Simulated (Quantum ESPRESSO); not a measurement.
# Electric field gradients in Ca(ZnP)$_{2}$

```
CaZn2P2
1.0
    4.03800     0.00000     0.00000
   -2.01900     3.49701     0.00000
    0.00000     0.00000     6.83600
Zn P Ca
2 2 1
Cartesian
  0.00000   2.33134   4.32710
  2.01900   1.16567   2.50890
  0.00000   2.33134   1.78817
  2.01900   1.16567   5.04783
  0.00000   0.00000   0.00000
```
The cell was made here from an entry of the Crystallography Open Database (unchecked): atoms relaxed with PBE in the measured cell (PBE without dispersion, pw.x of a modified build of Quantum ESPRESSO, symmetry kept).  Stability against distortions was not tested.

Computed: field gradients by a PBE PAW density (pw.x of Quantum ESPRESSO, JTH datasets) with the all-electron reconstruction of Petrilli and co-workers, 20 Ha, k-mesh 6×6×4 through Γ.

```
site             site symmetry  Vzz (10²¹ V/m²)   η_Q        ∣C_Q∣ (MHz)
---------------  -------------  ---------------  ----  -----------------
Zn (atoms 1, 2)             3m             1.38  0.00        5.01 (⁶⁷Zn)
P (atoms 3, 4)              3m            -0.46  0.00                  –
Ca (atom 5)                -3m        under 0.2     –  under 0.19 (⁴³Ca)
```

Quadrupole moments taken as inputs (sizes, barn, from the tables of PySCF and pymatgen): ⁶⁷Zn 0.15, ⁴³Ca 0.0408.

Convention: |Vzz| is the largest principal value, η_Q = (Vxx − Vyy)/Vzz, |C_Q| = |eQVzz/h|. Cores are frozen. Against all-electron runs on small test molecules, this scheme's |Vzz| missed by +4 % on Zn. P had no test against all-electron runs. Static lattice: thermal averaging is not included.
